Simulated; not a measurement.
**BaRh2: reading a single point**

```
CELL_PARAMETERS angstrom
0.00000 3.94685 3.94685
3.94685 0.00000 3.94685
3.94685 3.94685 0.00000
ATOMIC_POSITIONS crystal
Rh 0.62500 0.62500 0.62500
Rh 0.12500 0.62500 0.62500
Rh 0.62500 0.62500 0.12500
Rh 0.62500 0.12500 0.62500
Ba 0.00000 0.00000 0.00000
Ba 0.25000 0.25000 0.25000
```

The numbers come from plane-wave PAW DFT: r2SCAN, no spin polarisation, 500 eV, 6×6×6 Γ-centred k points, cold occupations (width 0.0278 eV). Nothing was relaxed.

(1) Is there a gap?

(2) Is the cell too large or too small?

(3) Are the atoms at rest?

(4) Give the Bader charges.

Origin: a known structure type with other elements, at an estimated volume, so it need not be a known compound. Caveats: many states at the Fermi level without spin polarisation, so a magnetic state may lie lower.

Results:

(1) It is a metal, with about 6.4 states/eV a cell as the mean within 0.25 eV of the Fermi level, mostly Rh d (87 %).

(2) The pressure is -1.3 GPa (compression positive), so with the atoms held at these fractions the cell would first shrink.

(3) The forces vanish by the symmetry of the sites.

(4) Bader charges in e: Ba +1.11, Rh -0.56. In the mean Ba gives up most and Rh takes most.

Run time: the run behind this (6 atoms in its input) took 39 s of wall time on one thread (processor not recorded). The program was a development build.
